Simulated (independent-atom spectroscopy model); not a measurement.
k-ratios are calculated against notional pure-element standards by Monte Carlo with 8000 tracks; absorption is included, secondary fluorescence is not, and H to Be give no line.

Task: At 10 keV and take-off angle 40° a compound of density 3.909 g/cm³ gives the k-ratios Y Lα 0.462, Al Kα 0.261, Si Kα 0.176. It holds only these elements. What is its simplest formula?

Result: The composition follows by iterating the matrix correction: Y₂Al₃Si₂, with mass fractions Y 56.5 %, Al 25.7 %, Si 17.8 %. The matrix corrections, mass fraction over k-ratio, are Y 1.22, Al 0.98, Si 1.01; the escaping fractions of the generated X-rays are Y 0.82, Al 0.87, Si 0.83.

Run: 0.53 s of CPU time on 1 thread of Intel(R) Xeon(R) Processor @ 2.60GHz (shared host), peak memory 0.87 GiB. The time includes the standards where they had not yet been cached.
